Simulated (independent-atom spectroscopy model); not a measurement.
Sr₄Bi₃: photoelectron survey

Material: Sr₄Bi₃, density 6.3 g/cm³ (from a cell in the Crystallography Open Database). Simulated without chemical shifts from Dirac-Slater cross sections, dipole angular factors and TPP-2M paths; analyser transmission is flat. The TPP-2M gap parameter is set to 0, which shortens the paths if the solid is an insulator. At this photon energy non-dipole terms are ignored and TPP-2M is extrapolated. Listed are full shells bound by more than 14 eV, with kinetic energy above 150 eV and area above 1 % of the strongest (a doublet is listed only if both partners pass the cuts on binding and kinetic energy, and then whole if its stronger partner passes 1 %); Auger lines and the 2s levels of N, O and F are left out, and shallow levels are bands in real solids.

Conditions: photon energy 9251.7 eV, 60° between source and analyser.

| binding energy (eV) | assignment | relative intensity |
| --- | --- | --- |
| 23.8 | Bi 5d5/2 | 3.0 |
| 26.9 | Bi 5d3/2 | 2.4 |
| 38.9 | Sr 4s | 1.5 |
| 92.6 | Bi 5p3/2 | 6.5 |
| 119.0 | Bi 5p1/2 | 3.9 |
| 157.0 | Bi 4f7/2 | 2.7 |
| 159.3 | Bi 5s | 3.8 |
| 162.3 | Bi 4f5/2 | 2.2 |
| 270.0 | Sr 3p3/2 | 7.1 |
| 280.3 | Sr 3p1/2 | 4.0 |
| 358.7 | Sr 3s | 9.8 |
| 440.1 | Bi 4d5/2 | 22.2 |
| 464.0 | Bi 4d3/2 | 17.3 |
| 678.8 | Bi 4p3/2 | 32.0 |
| 805.2 | Bi 4p1/2 | 18.4 |
| 939.0 | Bi 4s | 15.5 |
| 1940.0 | Sr 2p3/2 | 40.6 |
| 2007.0 | Sr 2p1/2 | 22.7 |
| 2216.0 | Sr 2s | 47.7 |
| 2580.0 | Bi 3d5/2 | 85.4 |
| 2688.0 | Bi 3d3/2 | 65.3 |
| 3177.0 | Bi 3p3/2 | 100.0 |
| 3696.0 | Bi 3p1/2 | 51.8 |
| 3999.0 | Bi 3s | 36.9 |

**Question.** How do the shares of the listed intensity compare with the atomic fractions?

**Answer.** Bi: 77.9 % of the intensity, 42.9 % of the atoms; Sr: 22.1 % of the intensity, 57.1 % of the atoms. Subshell cross sections and mean free paths differ from peak to peak.
